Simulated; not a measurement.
LaAlO3 (cubic perovskite)

```xyz
10
Lattice="7.5739 0.0000 0.0000 3.7869 3.7869 0.0000 3.7869 0.0000 3.7869" Properties=species:S:1:pos:R:3 pbc="T T T"
La     0.0000     0.0000     0.0000
La     3.7869     0.0000     0.0000
Al     9.4674     1.8935     1.8935
Al     5.6804     1.8935     1.8935
O      7.5739     1.8935     1.8935
O      3.7869     1.8935     1.8935
O      1.8935     1.8935     0.0000
O      5.6804     1.8935     0.0000
O      1.8935     0.0000     1.8935
O      5.6804     0.0000     1.8935
```

The atoms are displaced by Q × the pattern below (from a DFPT mode at R = (0.5, 0.5, 0.5), largest move 1; Q in Å), at fixed cell. It is one choice among 3 degenerate patterns. (q is in reciprocal vectors of the primitive cell; the cell shown is doubled to hold the pattern.)

| atom | x | y | z |
|---|---|---|---|
| O7 | 0.000 | 1.000 | 0.000 |
| O8 | 0.000 | -1.000 | 0.000 |
| O9 | 0.000 | 0.000 | -1.000 |
| O10 | 0.000 | 0.000 | 1.000 |

Atoms not listed stay in place.

The numbers are results of r2SCAN (plane waves to 500 eV, PAW, scalar-relativistic), not measurements. k mesh 9×9×9 (Γ-centred), Fermi-Dirac smearing 0.05 eV. Energies are smeared free energies. Compression counts positive. LaAlO3 is run without spin polarisation. LaAlO3 was relaxed with its symmetry unable to fall. This is a high-temperature form of LaAlO3. The zero of ΔE is the undisplaced structure.

```json
[
 {"Q (Å)": "-0.440", "P (GPa)": "4.72", "ΔE (meV/cell)": "404.7", "−dE/dQ from forces (eV/Å)": "4.428"},
 {"Q (Å)": "-0.367", "P (GPa)": "3.15", "ΔE (meV/cell)": "156.3", "−dE/dQ from forces (eV/Å)": "?"},
 {"Q (Å)": "-0.293", "P (GPa)": "1.96", "ΔE (meV/cell)": "29.9", "−dE/dQ from forces (eV/Å)": "1.087"},
 {"Q (Å)": "-0.220", "P (GPa)": "1.08", "ΔE (meV/cell)": "-16.2", "−dE/dQ from forces (eV/Å)": "0.254"},
 {"Q (Å)": "-0.147", "P (GPa)": "0.47", "ΔE (meV/cell)": "?", "−dE/dQ from forces (eV/Å)": "-0.125"},
 {"Q (Å)": "-0.073", "P (GPa)": "0.12", "ΔE (meV/cell)": "-6.4", "−dE/dQ from forces (eV/Å)": "-0.158"},
 {"Q (Å)": "0.000", "P (GPa)": "0.01", "ΔE (meV/cell)": "0.0", "−dE/dQ from forces (eV/Å)": "0.000"},
 {"Q (Å)": "0.073", "P (GPa)": "0.12", "ΔE (meV/cell)": "-6.4", "−dE/dQ from forces (eV/Å)": "0.158"},
 {"Q (Å)": "0.147", "P (GPa)": "0.47", "ΔE (meV/cell)": "?", "−dE/dQ from forces (eV/Å)": "0.125"},
 {"Q (Å)": "0.220", "P (GPa)": "1.08", "ΔE (meV/cell)": "-16.2", "−dE/dQ from forces (eV/Å)": "-0.254"},
 {"Q (Å)": "0.293", "P (GPa)": "1.96", "ΔE (meV/cell)": "29.9", "−dE/dQ from forces (eV/Å)": "-1.087"},
 {"Q (Å)": "0.367", "P (GPa)": "3.15", "ΔE (meV/cell)": "156.3", "−dE/dQ from forces (eV/Å)": "?"},
 {"Q (Å)": "0.440", "P (GPa)": "4.72", "ΔE (meV/cell)": "404.7", "−dE/dQ from forces (eV/Å)": "-4.428"}
]
```

Q: What belongs in the gaps?

A: 
- -0.367, −dE/dQ from forces (eV/Å): 2.454
- -0.147, ΔE (meV/cell): -18.5
- 0.147, ΔE (meV/cell): -18.5
- 0.367, −dE/dQ from forces (eV/Å): -2.454

(A displaced cell: forces are minus the slopes of the energy, force constants its curvatures, and phonons follow from these.)
